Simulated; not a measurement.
Total density of states per atom from DFT-r²SCAN+D4 with PAW potentials, in 0.25 eV bins, energy from the Fermi level:

| E (eV) | states/eV/atom |
|---|---|
| -7.90 | 0.24 |
| -7.65 | 0.20 |
| -7.40 | 0.19 |
| -7.15 | 0.20 |
| -6.90 | 0.23 |
| -6.65 | 0.27 |
| -6.40 | 0.21 |
| -6.15 | 0.22 |
| -5.90 | 0.20 |
| -5.65 | 0.17 |
| -5.40 | 0.18 |
| -5.15 | 0.20 |
| -4.90 | 0.20 |
| -4.65 | 0.20 |
| -4.40 | 0.20 |
| -4.15 | 0.31 |
| -3.90 | 0.55 |
| -3.65 | 0.45 |
| -3.40 | 0.42 |
| -3.15 | 0.56 |
| -2.90 | 0.91 |
| -2.65 | 1.27 |
| -2.40 | 0.95 |
| -2.15 | 0.64 |
| -1.90 | 0.21 |
| -1.65 | 0.05 |
| -1.40 | 0.00 |
| -1.15 | 0.20 |
| -0.90 | 0.76 |
| -0.65 | 0.40 |
| -0.40 | 0.32 |
| -0.15 | 0.28 |
| 0.10 | 0.25 |
| 0.35 | 0.24 |
| 0.60 | 0.23 |
| 0.85 | 0.21 |
| 1.10 | 0.27 |
| 1.35 | 0.67 |
| 1.60 | 0.80 |
| 1.85 | 1.16 |
| 2.10 | 0.63 |
| 2.35 | 0.52 |
| 2.60 | 0.61 |
| 2.85 | 0.74 |
| 3.10 | 0.52 |
| 3.35 | 0.47 |
| 3.60 | 0.51 |
| 3.85 | 0.81 |
| 4.10 | 0.38 |
| 4.35 | 0.76 |
| 4.60 | 1.25 |

Q: Pick the material that matches.
(A) TaP4Si2, MA2Z4 (prismatic core, outer Z over the empty site)-type layer
(B) Si, P4/mmm layer
(C) CaH2Si2, H-capped MSi2 (111) trilayer-type layer
(D) Be2Si, 1T M2X-type layer

A: B, Si, P4/mmm layer

The layer was typed in or built on a layer type; whether it exists free-standing was not checked. It is flat by the symmetry kept. The r²SCAN+D4 relaxation kept the symmetry of its start; whether a distortion lowers the energy is not shown.

Potentials: the later of the program's two PAW sets.
